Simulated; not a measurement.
Ga$_{2}$S$_{3}$:
```xyz
10
Lattice="5.5610 3.1963 0.0000 -5.5610 3.1963 0.0000 -3.6097 0.0000 6.0021" Properties=species:S:1:pos:R:3 pbc="T T T"
Ga     1.9323     3.6237     2.2846
Ga     0.1274     2.7689     5.2856
Ga    -1.8262     3.8148     2.2306
Ga    -3.6310     2.5777     5.2317
S     -0.0143     2.5807     2.9705
S     -1.8191     3.8118     5.9715
S     -3.7311     2.6621     2.9223
S     -5.5360     3.7304     5.9233
S     -0.0232     0.5526     0.1016
S     -1.8281     5.8399     3.1027
```

Cartesian axes are those of the cell as given.

Problem. Give the high-frequency dielectric tensor and the Born effective charge tensors of the independent atoms from DFPT, PBEsol (plane waves, PAW).

Solution. 
ε∞:
```
 6.17   0.00  -0.09
 0.00   6.28   0.00
-0.09   0.00   6.44
```
Z* of atom 1 (Ga), rows: field, columns: displacement, in e:
```
 2.55   0.43   0.04
-0.63   2.60   0.28
-0.27   0.20   2.74
```
Z* of atom 3 (Ga), rows: field, columns: displacement, in e:
```
 2.53  -0.55  -0.37
 0.54   2.58  -0.12
-0.02  -0.43   2.70
```
Z* of atom 5 (S), rows: field, columns: displacement, in e:
```
-2.26   0.12  -0.06
 0.05  -0.97   0.42
 0.05   0.49  -2.15
```
Z* of atom 7 (S), rows: field, columns: displacement, in e:
```
-1.33  -0.60   0.53
-0.51  -2.07  -0.13
 0.40  -0.17  -2.11
```
Z* of atom 9 (S), rows: field, columns: displacement, in e:
```
-1.50  -0.60  -0.15
-0.54  -2.14   0.06
-0.17  -0.04  -1.18
```

Space group Cc. The workflow started from a Materials Project entry (that database holds measured and hypothetical structures alike); the Crystallography Open Database files this formula in space group No. 9, but the cells were not matched. Whether it is the stable phase at ambient conditions was not checked. The PBEsol relaxation kept the symmetry of its start; its stability against distortions is not shown here. Scalar-relativistic: spin–orbit coupling is off unless named, which matters more the heavier the elements.

Potentials: the later of the program's two PAW sets.
